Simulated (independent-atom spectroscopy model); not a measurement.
**X-ray reflectivity of TiO₂ / MoSe₂ / Si**

Model calculation of the specular X-ray reflectivity by Parratt recursion with Névot-Croce roughness and Henke factors; no beam divergence or background; θ is the grazing angle of incidence, not 2θ. Photon energy 17479.3 eV; layers from the top.

| layer | density (g/cm³) | thickness (nm) | roughness of its top (nm) |
| --- | --- | --- | --- |
| TiO₂ | 3.71 | 25.2 | 0.34 |
| MoSe₂ | 6.28 | 21 | 0.28 |
| Si | 2.33 | substrate | 0.61 |

(θ (°), log₁₀ R): (0.060, -0.01), (0.070, -0.01), (0.080, -0.01), (0.090, -0.01), (0.100, -0.01), (0.110, -0.02), (0.120, -0.03), (0.130, -0.08), (0.140, -0.61), (0.150, -0.21), (0.160, -0.41), (0.170, -2.11), (0.180, -1.56), (0.190, -2.44), (0.200, -1.24), (0.210, -1.15), (0.220, -1.66), (0.230, -4.22), (0.240, -2.11), (0.250, -2.36), (0.260, -2.78), (0.270, -1.95), (0.280, -1.81), (0.290, -2.14), (0.300, -3.52), (0.310, -2.84), (0.320, -2.54), (0.330, -2.94), (0.340, -3.00), (0.350, -2.47), (0.360, -2.40), (0.370, -2.78), (0.380, -4.38), (0.390, -3.16), (0.400, -2.86), (0.410, -3.10), (0.420, -3.45), (0.430, -3.05), (0.440, -2.90), (0.450, -3.19)

The reflectivity stays below one half from 0.16° on. Away from its ends the grid shows 9 minima deeper than 0.02 in log₁₀ R, and log₁₀ R is -3.2 at 0.45°.
